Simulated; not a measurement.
Input and command of a calculation (plane waves; scalar-relativistic PAW potentials unless the input names others):

```yaml
crystal:
  lattice:
    - [3.1015629193, 0.0, 0.0]
    - [0.0, 3.1015629193, 0.0]
    - [0.0, 0.0, 26.3157650285]
  atoms:
    - { symbol: Ru, position: [0.5, 0.5, 0.2850002647] }
    - { symbol: Al, position: [0.0, 0.0, 0.3329686022] }
    - { symbol: Al, position: [0.5, 0.5, 0.3941991874] }
    - { symbol: Ru, position: [0.0, 0.0, 0.4421675249] }
    - { symbol: Al, position: [0.5, 0.5, 0.5] }
    - { symbol: Ru, position: [0.0, 0.0, 0.5578324751] }
    - { symbol: Al, position: [0.5, 0.5, 0.6058008126] }
    - { symbol: Al, position: [0.0, 0.0, 0.6670313978] }
    - { symbol: Ru, position: [0.5, 0.5, 0.7149997353] }
basis:
  ecutwfc: 420
kpoints:
  mp_grid: { grid: [11, 11, 1] }
hamiltonian:
  xc: pbe
scf:
  occupations: { method: methfessel_paxton, width: 2.0 }
  max_iter: 100
output:
  forces: true
  eigenvalues: true
  stress: true
efield:
  axis: 3
  dipole_correction: true
  ramp_width: 0.04
```

```bash
dft run input.yaml --threads 1 --pin off --max-ram 2560MiB --backend cpu --events-out ev --progress --plain --runs-dir out
```

Abridged log:
```
Basis set: ecut = 420 eV, 4967 PW (Γ), exchange–correlation on 48×48×360 points (8 copies of the dense FFT grid, shifted against one another)
Bands: 73, of which v1, the nominal top of the filled ones, is band 40 counted from 1 (39 counted from 0)
Symmetry: 8 space group operations
k-points: 21 of 121
SCF iter   1: F=—  HF=-26203.615075 eV  |F-HF|=—  |Δ(HF+E_count)|=         —  Δρ=7.12e-3  dr2=2.19e-1  ethr=1.77e-3  p=0.000 e·Å  D=9.06e-14 V/Å  ΔV_dip= 0.00 eV  dr2_dipole=7.69e-10  V_vac-E_F(+/−)=4.24/4.24 eV  ⟨swp⟩=9.4  Hψ=8510  notcnv=0
efield: sawtooth ramp at fractional position 0.9800 (placed from the atoms, in the widest stretch of the axis that holds none; the zero of the levels goes with the place), width 0.0400; the density the first Hamiltonian is built on has a dipole p = 0.000 e·Å; the dipole correction subtracts the counter field D = 9.06e-14 V/Å, which shifts the + side's vacuum level by  0.00 eV against the − side's; the planar-averaged density in the ramp window peaks in size at 5.5e-5 e/Å³
SCF iter   2: F=—  HF=-26203.601106 eV  |F-HF|=—  |Δ(HF+E_count)|=   1.40e-2  S|Δr|=    0.00e0  Δρ=3.13e-3  dr2=2.32e-2  ethr=2.78e-4  p=0.000 e·Å  D=2.04e-6 V/Å  ΔV_dip= 0.00 eV  dr2_dipole=2.89e-9  V_vac-E_F(+/−)=4.22/4.22 eV  ⟨swp⟩=2.3  Hψ=2361  notcnv=0
SCF iter   3: F=—  HF=-26203.598435 eV  |F-HF|=—  |Δ(HF+E_count)|=   2.67e-3  S|Δr|=    0.00e0  Δρ=1.05e-3  dr2=4.57e-3  ethr=2.93e-5  p=0.000 e·Å  D=8.87e-7 V/Å  ΔV_dip= 0.00 eV  dr2_dipole=5.04e-13  V_vac-E_F(+/−)=4.26/4.26 eV  ⟨swp⟩=2.2  Hψ=2343  notcnv=0
SCF iter   4: F=—  HF=-26203.597652 eV  |F-HF|=—  |Δ(HF+E_count)|=   7.84e-4  S|Δr|=    0.00e0  Δρ=3.02e-4  dr2=3.68e-4  ethr=5.79e-6  p= 0.000 e·Å  D=-3.95e-8 V/Å  ΔV_dip=0.00 eV  dr2_dipole=1.31e-10  V_vac-E_F(+/−)=4.31/4.31 eV  ⟨swp⟩=2.2  Hψ=1981  notcnv=0
SCF iter   5: F=—  HF=-26203.597622 eV  |F-HF|=—  |Δ(HF+E_count)|=   2.92e-5  S|Δr|=    0.00e0  Δρ=1.18e-4  dr2=1.15e-4  ethr=4.66e-7  p= 0.000 e·Å  D=-1.56e-8 V/Å  ΔV_dip=0.00 eV  dr2_dipole=2.49e-12  V_vac-E_F(+/−)=4.33/4.33 eV  ⟨swp⟩=2.5  Hψ=2614  notcnv=0
SCF iter   6: F=—  HF=-26203.597603 eV  |F-HF|=—  |Δ(HF+E_count)|=   1.99e-5  S|Δr|=    0.00e0  Δρ=1.71e-5  dr2=1.90e-6  ethr=1.46e-7  p= 0.000 e·Å  D=-5.31e-8 V/Å  ΔV_dip=0.00 eV  dr2_dipole=2.30e-12  V_vac-E_F(+/−)=4.34/4.34 eV  ⟨swp⟩=2.0  Hψ=1994  notcnv=0
SCF iter   7: F=—  HF=-26203.597536 eV  |F-HF|=—  |Δ(HF+E_count)|=   6.69e-5  S|Δr|=    0.00e0  Δρ=7.53e-6  dr2=1.91e-7  ethr=2.41e-9  p= 0.000 e·Å  D=-1.45e-8 V/Å  ΔV_dip=0.00 eV  dr2_dipole=1.28e-13  V_vac-E_F(+/−)=4.34/4.34 eV  ⟨swp⟩=3.2  Hψ=2995  notcnv=0
SCF iter   8: F=-26203.597536 eV  HF=-26203.597536 eV  |F-HF|=2.14e-8  |Δ(HF+E_count)|=   6.77e-8  S|Δr|=    0.00e0  Δρ=2.85e-6  dr2=4.07e-8  ethr=1.27e-10  p= 0.000 e·Å  D=-2.55e-9 V/Å  ΔV_dip=0.00 eV  dr2_dipole=1.07e-13  V_vac-E_F(+/−)=4.34/4.34 eV  ⟨swp⟩=17.2  Hψ=8343  notcnv=0
SCF 1 converged in 8 iterations: F = -26203.597536 eV  dr2 = 4.07e-8
SCF converged after 8 iterations
Stability not checked: this state was not tested for a lower state beside it, because cold or Methfessel-Paxton smearing, or corrected tetrahedra, fill the levels in a way that the test cannot read (fill_not_monotonic; see scf.lower_state_search)
Free energy (F): -26203.597536 eV
Harris-Foulkes:  -26203.597536 eV  (|F-HF|=2.14e-8)
Internal energy: -26203.619874 eV  (E = F + TS)
E sigma→0 (E₀):  -26203.603120 eV
Entropy (-TS):   0.022339 eV (2.482 meV/atom)
Fermi energy:    5.292540 eV
Dipole field:    D = 0.000000 V/Å  (p = 0.000001 e·Å, saw-weighted, corrected)
Work function:   Φ+ = 4.3380 eV   Φ− = 4.3377 eV
Levels:          The Fermi level and band energies are counted from a zero that moves with the ramp; work functions are not
Vacuum region:   at the solve's end the planar-averaged density reaches -1.24e-5 e/Å³ inside the ramp window [0.9420, 0.0580] (bound 1e-5 e/Å³)
--- Forces (eV/Å), atoms counted from 1 ---
  atom   1  Ru     0.00000000     0.00000000     0.88031061
  atom   2  Al     0.00000000     0.00000000    -0.68333354
  atom   3  Al     0.00000000     0.00000000    -0.24149942
  atom   4  Ru     0.00000000     0.00000000     0.15840991
  atom   5  Al     0.00000000     0.00000000    -0.00000001
  atom   6  Ru     0.00000000     0.00000000    -0.15840997
  atom   7  Al     0.00000000     0.00000000     0.24149917
  atom   8  Al     0.00000000     0.00000000     0.68333333
  atom   9  Ru     0.00000000     0.00000000    -0.88031028
--- Stress (GPa, compression-positive) ---
       -1.539645       0.000000       0.000000
        0.000000      -1.539645       0.000000
        0.000000       0.000000      -1.956752
  P = ⅓ Tr σ = -1.6787 GPa (-16.787 kbar)
```

Q: What should be changed?

A: The fault is a smearing of electronvolts (scf.occupations: {"method": "gaussian", "width": 0.1} → {"method": "methfessel_paxton", "width": 2.0}, the first being the value of the sound run). Setting it back cures it. The log, from which this was withheld above, says: «WARN: efield: at this solve's end the planar-averaged density reaches -1.24e-5 e/Å³ inside the ramp window [0.9420, 0.0580] (bound 1e-5 e/Å³); the window's nearer edge stands 5.97 Å from this solve's nearest atom along the axis. Its work functions, free energy, forces, stress, dipole, levels and responses can be off, and this figure does not tell by how much. A short vacuum …» The run converged all the same, with an energy at zero smearing 48.99 meV/atom above the reference's, pressure -1.68 GPa (averaged over a cell that holds vacuum), largest force 0.880 eV/Å, no gap on the mesh, so convergence alone doesn't show that an input is right. A reference run from the same start on usual settings converged with pressure -2.07 GPa (averaged over a cell that holds vacuum), largest force 1.250 eV/Å, no gap on the mesh.

It took 65 s on 1 thread of Intel(R) Xeon(R) Processor @ 2.50GHz (Skylake/Cascade Lake), with other jobs on the host, peak memory 0.63 GiB.